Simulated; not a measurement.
BP:
```
BP
1.0
    3.15836     0.00000     0.00000
   -1.57918     2.73522     0.00000
    0.00000     0.00000     5.24149
B P
2 2
Cartesian
  1.57918   0.91174   2.62324
  0.00000   1.82348   0.00249
  1.57918   0.91174   4.58381
  0.00000   1.82348   1.96307
```

Cartesian axes are those of the cell as given.

Q: Give the high-frequency dielectric tensor and the Born effective charge tensors of the independent atoms from DFPT, LDA in a plane-wave PAW code.

A: 
ε∞:
```
8.97  0.00  0.00
0.00  8.97  0.00
0.00  0.00  9.60
```
Z* of atom 1 (B), rows: field, columns: displacement, in e:
```
-0.66   0.00   0.00
 0.00  -0.66   0.00
 0.00   0.00  -0.67
```
Z* of atom 3 (P), rows: field, columns: displacement, in e:
```
0.66  0.00  0.00
0.00  0.66  0.00
0.00  0.00  0.67
```

Space group P6_3mc (wurtzite). The first step of the workflow began from a Materials Project structure, measured or hypothetical; the Crystallography Open Database copy checked does not list it. It is not the phase usual at ambient conditions (space group No. 216). The LDA relaxation kept the symmetry of its start; phonons on a q-mesh show no instability.

Potentials: the later of the program's two PAW sets.
